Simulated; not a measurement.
BN:
```
BN
1.0
    0.00000     1.79812     1.79812
    1.79812     0.00000     1.79812
    1.79812     1.79812     0.00000
N B
1 1
Direct
  0.75000   0.75000   0.75000
  0.00000   0.00000   0.00000
```

This is the HSE06-relaxed structure.

Task: All from the unnamed program at the HSE06 level (PAW), unless another level is named. Estimate the smallest direct gap on the standard path.

Result: 10.65 eV.

Task: And the valence-band maximum?

Result: at Γ.

Task: Give the conduction-band minimum.

Result: at X (3 equivalent valleys).

Space group F-43m (zinc blende). Symmetry was held in the HSE06 relaxation. The hybrid was solved on a 10×10×10 mesh and the path; its band edges are the extreme levels among these.

Potentials: the later of the program's two PAW sets.
